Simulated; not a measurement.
Consider the following.

AgF2:
```cif
data_Ag4F8
_chemical_formula_sum 'Ag4 F8'
_space_group_name_H-M_alt 'P 1'
_space_group_IT_number 1
_cell_length_a 5.12791
_cell_length_b 5.61049
_cell_length_c 5.73734
_cell_angle_alpha 90.000
_cell_angle_beta 90.000
_cell_angle_gamma 90.000
loop_
_space_group_symop_operation_xyz
  'x, y, z'
loop_
_atom_site_label
_atom_site_type_symbol
_atom_site_fract_x
_atom_site_fract_y
_atom_site_fract_z
_atom_site_occupancy
Ag1 Ag 0.50000 0.00000 0.50000 1
Ag2 Ag 0.50000 0.50000 0.00000 1
Ag3 Ag 0.00000 0.50000 0.50000 1
Ag4 Ag 0.00000 0.00000 0.00000 1
F1 F 0.68469 0.30412 0.63063 1
F2 F 0.31531 0.69588 0.36937 1
F3 F 0.31531 0.80412 0.86937 1
F4 F 0.68469 0.19588 0.13063 1
F5 F 0.18469 0.19588 0.36937 1
F6 F 0.81531 0.80412 0.63063 1
F7 F 0.81531 0.69588 0.13063 1
F8 F 0.18469 0.30412 0.86937 1
```
The run is spin-polarised, with antiferromagnetic order.

This is the r²SCAN+D4-relaxed structure.

Question: All from DFT-r²SCAN+D4 with PAW potentials, unless another level is named. Give the Bader charges.

Answer: Ag +1.29, F -0.64 e.

Space group Pbca. The first step of the workflow began from a Materials Project structure, measured or hypothetical; the Crystallography Open Database files this formula in space group No. 61, but the cells were not matched. Whether it is the stable phase at ambient conditions was not checked. The cell was relaxed with r²SCAN+D4 under the symmetry of its start, as lowered by the spin order; whether a distortion lowers the energy is not shown. Magnetic state: antiferromagnetic, reached from a ferromagnetic start, the only one tried; not a proven ground state. Other orbital occupations within this spin state were not tried. No Hubbard U is applied.

Potentials: the later of the program's two PAW sets.
